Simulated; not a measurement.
LiCl (rock salt, Fm-3m) at seven volumes, plane-wave PAW PBE, scaled uniformly. One row is withheld.

```
V (Å³/atom)  P (GPa)  gap on the k-mesh (eV)
-----------  -------  ----------------------
15.539          3.69                    6.83
16.051          2.26                    6.63
16.564          1.04                    6.44
17.076          0.01                    6.26
17.588             ?                       ?
18.100         -1.63                    5.95
18.613         -2.27                    5.81
```

Problem. Fit the shown pressures and predict the withheld one.

Solution. Third-order Birch–Murnaghan: P = (3/2)B₀(x^(7/2) − x^(5/2))[1 + (3/4)(B′ − 4)(x − 1)] with x = (V₀/V)^(2/3). Least squares on the six rows gives V₀ = 17.080 Å³/atom, B₀ = 31.80 GPa, B′ = 4.32. At V = 17.588, x = 0.9807 and P = -0.87 GPa. The run itself gave -0.87 GPa.

Problem. Do the same for the gap.

Solution. A parabola in y = ln(V/V₀) gives E_g = 6.26 + (-5.6)y + (4)y² eV; at y = 0.0293 that is 6.10 eV. The run gave 6.10 eV.

Symmetry was held in the PBE relaxation.

Potentials: the earlier of the program's two PAW sets.
